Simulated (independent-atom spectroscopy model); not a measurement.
Calculated for a thin film: kinematic factor at the mean atomic weight, Rutherford cross section in the laboratory frame with L'Ecuyer screening, area = atoms × cross section. Energy loss, isotope splitting and nuclear resonances are left out, resolution is ideal, and atoms about as light as the ion give no peak. Conditions: 1.5 MeV ⁴He ions, scattering angle 170°.

Question: Which composition gives this spectrum?

```
energy (keV)  relative intensity
        1229                38.7
        1386               100.0
```

In this model the signal per atom, relative to the largest, is 0.194 for the peak at 1229, 1.00 for the peak at 1386.

A. HgBr
B. HgBr₂
C. Hg₂Br
D. Hg₃Br

Answer: B. Assignments: 1229 Br, 1386 Hg. Intensity over signal per atom gives Br 38.7/0.194 ≈ 200, Hg 100.0/1.00 ≈ 100, in the ratio 2 : 1.
